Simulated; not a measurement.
C in space group P4_12_12 (No. 92; C on 4a, C on 8b) under volume change, r²SCAN in a plane-wave PAW code, shape and atoms relaxed at each volume.

```tsv
V (Å³/atom)	E − E(relaxed) (meV/atom)	P (GPa)	gap on the k-mesh (eV)
5.104	67.5	46.16	5.51
5.273	28.5	28.50	5.47
5.441	6.8	13.22	5.43
5.609	0.0	-0.01	5.38
5.777	?	?	?
5.946	23.5	-21.33	5.12
6.114	?	?	?
```

Q: Some entries are withheld; supply them.

A: 
- 5.777, E − E(relaxed) (meV/atom): 6.2
- 5.777, P (GPa): -11.45
- 5.777, gap on the k-mesh (eV): 5.25
- 6.114, E − E(relaxed) (meV/atom): 50.5
- 6.114, P (GPa): -29.86
- 6.114, gap on the k-mesh (eV): 5.00

Q: What does a third-order Birch–Murnaghan fit give for V₀, B₀ and B′?

A: V₀ = 5.61 Å³/atom, B₀ = 409 GPa, B′ = 3.8.

Q: How does the gap respond to pressure near equilibrium?

A: dE_g/d ln V ≈ -2.9 eV, so dE_g/dP = −(dE_g/d ln V)/B₀ ≈ 7.2 meV/GPa (for the gap sampled on this mesh). This is a mean over both sides of equilibrium, where the slope changes: the gap goes from 5.43 to 5.38 eV between 5.441 and 5.609 Å³/atom, but from 5.38 to 5.25 eV between 5.609 and 5.777 Å³/atom. Under compression it therefore responds more weakly than the mean says, and under expansion more strongly.

The start of the workflow was typed in or built on a structure type; neither database checked (COD, Materials Project) lists it. It is not the phase usual at ambient conditions (space group No. 194, 227). The r²SCAN relaxation kept the symmetry of its start; its stability against distortions is not shown here. The volume moved by 26 % from the start of the relaxation.

Potentials: the later of the program's two PAW sets.
